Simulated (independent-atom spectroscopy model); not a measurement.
## X-ray fluorescence of NbS₂Br₂

Material: NbS₂Br₂, density 4.042 g/cm³ (from a DFT-relaxed cell). Simulated primary fluorescence of a thick homogeneous sample (Sherman equation, xraylib cascade cross sections); no secondary enhancement or detector response. Only a fixed set of main lines is modelled (Kα, Kβ; from Sc Lℓ, Lη, Lα, Lβ1-4,6,15, Lγ1-3; from Gd Mα and Mβ, which are rough), and Siegbahn partners within 80 eV are merged at their weighted mean. Lines under 1 keV or 0.3 % are left out.

Input settings:

```yaml
task: "xrf"
elements: ["Nb", "S", "Br"]
counts: [1, 2, 2]
density: 4.042   # g/cm^3
photon_energy: 40.0   # keV
incidence_angle: 60   # deg
take_off_angle: 40   # deg
```

Conditions: 40 keV photons, incidence 60°, take-off 40° from the surface.

```
energy (keV)  assignment  relative intensity  depth (μm)
      11.908    Br Kα1,2               100.0          38
      13.290    Br Kβ1,3                19.7          49
      13.469      Br Kβ2                 1.5          50
      16.521      Nb Kα2                26.0          27
      16.615      Nb Kα1                50.3          28
      18.617    Nb Kβ1,3                16.6          36
      18.952      Nb Kβ2                 2.6          38
```

The depth is the 1/e sampling depth of each line in this geometry.

No peak is listed for S: its lines are not excited, lie outside the range or fall under the cut.
